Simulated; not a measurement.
TiPbO$_{3}$:
```cif
data_O3PbTi
_chemical_formula_sum 'Ti1 Pb1 O3'
_space_group_name_H-M_alt 'P4mm'
_space_group_IT_number 99
_space_group_name_Hall 'P 4 -2'
_cell_length_a 3.84271
_cell_length_b 3.84271
_cell_length_c 4.48549
_cell_angle_alpha 90.000
_cell_angle_beta 90.000
_cell_angle_gamma 90.000
loop_
_atom_site_label
_atom_site_type_symbol
_atom_site_symmetry_multiplicity
_atom_site_Wyckoff_symbol
_atom_site_fract_x
_atom_site_fract_y
_atom_site_fract_z
_atom_site_occupancy
Ti1 Ti 1 b 0.50000 0.50000 0.59188 1
Pb1 Pb 1 a 0.00000 0.00000 0.14038 1
O1 O 2 c 0.00000 0.50000 0.48894 1
O2 O 1 b 0.50000 0.50000 0.98006 1
```

Relaxed at zero pressure with DFT-r²SCAN with PAW potentials.

The volume is lowered by 6 % and shape and atoms relax at that volume. What pressure results, and how do the axes share the change?

3.0 GPa; a 0.9 %, b 0.9 %, c -7.6 %; the energy rises by 6 meV/atom.

Give the new structure.


Space group P4mm (No. 99); a = 3.876 Å, b = 3.876 Å, c = 4.145 Å, α = 90.00°, β = 90.00°, γ = 90.00°

| atom | site | symmetry | x | y | z |
|---|---|---|---|---|---|
| Ti | 1b | 4mm | 0.5000 | 0.5000 | 0.5773 |
| Pb | 1a | 4mm | 0.0000 | 0.0000 | 0.1133 |
| O | 2c | 2mm. | 0.0000 | 0.5000 | 0.4976 |
| O | 1b | 4mm | 0.5000 | 0.5000 | 0.0045 |

The phase is kept; no other phase was compared at this pressure.

Its axis ratio c/a = 1.17 departs by over 6 % from that of the usual cell of this phase: another minimum, or an error of the functional. The r²SCAN relaxation kept the symmetry of its start; phonons on a q-mesh show no instability. No spin polarisation was allowed. Scalar-relativistic: spin–orbit coupling is off unless named, which matters more the heavier the elements.

Potentials: the earlier of the program's two PAW sets.
